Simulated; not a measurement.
Pa₂Ge in the antifluorite structure

The computed numbers are results of LDA, scalar-relativistic (collinear spin) in a plane-wave PAW code at 420 eV, Γ-centred 8×8×8 mesh, 0.05 eV Gaussian smearing; PAW files: the program's generated set soft_2.

```
Pa Ge
1.0
     0.00000    3.30625    3.30625
     3.30625    0.00000    3.30625
     3.30625    3.30625    0.00000
Pa Ge
2 1
Cartesian
  1.6531 1.6531 1.6531
  4.9594 4.9594 4.9594
  0.0000 0.0000 0.0000
```

The cell came from substitution into a structure type; whether the compound takes it is for experiment to say.

Magnetic state: non-magnetic, site spin moments none.

Cell and atoms are those of this level's equilibrium.

The cell has space group Fm-3m (read at 0.01 Å). In it the stress is -0.02, -0.02, -0.02, 0.00, 0.00, 0.00 GPa and the largest force component 0.000 eV/Å. Each change below starts from this cell, without further relaxation. Stress is in GPa, positive in compression, in the order xx, yy, zz, yz, xz, xy; energies are counted from the cell above and are free energies with the smearing's entropy, which match forces and stress in a metal.

**Question.** What happens when atom 3 (Ge) is moved by 0.05 Å along x?

**Answer.** The energy changes by 13.3 meV per cell, and the force on it along the shift is -0.533 eV/Å (−F/u = 10.65 eV/Å²). Stress: -0.02, 0.11, 0.11, 0.00, 0.00, 0.00.
```
atom  Fx (eV/Å)     Fy     Fz
 Pa1      0.266  0.000  0.000
 Pa2      0.266  0.000  0.000
 Ge3     -0.533  0.000  0.000
```
In a harmonic crystal the energy would rise by −½F·u = ½ × 10.65 × 0.05² eV = 13.3 meV, which matches.

**Question.** What stress follows from an engineering strain of -2 % in xz, atoms carried along?

**Answer.** 0.01, 0.01, 0.01, 0.00, 0.98, 0.00 GPa; the energy changes by 4.4 meV per cell.
| atom | Fx (eV/Å) | Fy | Fz |
| --- | --- | --- | --- |
| Pa1 | 0.000 | 0.196 | 0.000 |
| Pa2 | 0.000 | -0.196 | 0.000 |
| Ge3 | 0.000 | 0.000 | 0.000 |
The change of the stress over the strain gives a clamped-atom stiffness of about 49 GPa for this component.
In a harmonic crystal the energy would rise by V(½Cε² − σ₀ε), with σ₀ the stress of the unstrained cell, = 4.4 meV, which matches.

No spin–orbit coupling, a notable omission for heavy elements. The starting moments died out; a magnetic state reached from other starts isn't excluded.

Cost: 3 timed runs behind this (inputs of 3 atoms) needed 16 to 28 s of wall time each, on 4 threads (processor not recorded). The program was a development build.
